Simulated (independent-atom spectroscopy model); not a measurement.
X-ray reflectivity of La / NbN / GaP / SiC

Simulated: specular X-ray reflectivity by Parratt recursion with Névot-Croce roughness and Henke factors; no beam divergence or background; θ is the grazing angle of incidence, not 2θ. Photon energy 10000 eV; layers from the top.

```
layer  density (g/cm³)  thickness (nm)  roughness of its top (nm)
   La             5.53            17.6                       0.14
  NbN             8.37              23                        0.2
  GaP             3.95            24.4                       0.18
  SiC             3.21       substrate                       0.85
```

```
θ (°)  log₁₀ R
 0.06    -0.03
 0.07    -0.03
 0.08    -0.04
 0.09    -0.04
  0.1    -0.05
 0.11    -0.05
 0.12    -0.06
 0.13    -0.06
 0.14    -0.07
 0.15    -0.08
 0.16    -0.09
 0.17    -0.10
 0.18    -0.11
 0.19    -0.12
  0.2    -0.13
 0.21    -0.15
 0.22    -0.18
 0.23    -0.21
 0.24    -0.26
 0.25    -0.33
 0.26    -0.46
 0.27    -0.73
 0.28    -1.49
 0.29    -1.68
  0.3    -0.76
 0.31    -0.51
 0.32    -0.49
 0.33    -0.63
 0.34    -1.09
 0.35    -1.71
 0.36    -1.41
 0.37    -1.41
 0.38    -1.80
 0.39    -2.55
  0.4    -1.95
 0.41    -1.57
 0.42    -1.48
 0.43    -1.59
 0.44    -1.86
 0.45    -2.16
```

The reflectivity stays below one half from 0.25° on. Away from its ends the grid shows 3 minima deeper than 0.02 in log₁₀ R, and log₁₀ R is -2.2 at 0.45°.
